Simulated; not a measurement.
Crystals of one structure type (zinc blende), relaxed and computed with DFT-LDA with PAW potentials.

```tsv
crystal	a (Å)	gap (eV)	B₀ by P(V) fit (GPa)	highest Γ mode, no LO–TO term (cm⁻¹)	electron conductivity mass (mₑ)	K_Hill (GPa)
BP	4.491	1.14	176	821	0.31	176
AlP	5.434	1.42	89.9	440	0.31	90.0
AlAs	5.629	1.32	75.4	358	0.31	75.5
InP	5.826	0.58	71.2	304	0.046	71.3
```

All cells were relaxed under the symmetry of their starts (and spin orders); stability against distortions was not tested throughout. Scalar-relativistic: spin–orbit coupling is off unless named, which matters more the heavier the elements.

Potentials: the earlier of the program's two PAW sets. The files were generated under PBE; for other functionals the program regenerates the frozen cores, and for LDA and PBEsol the local potential too.
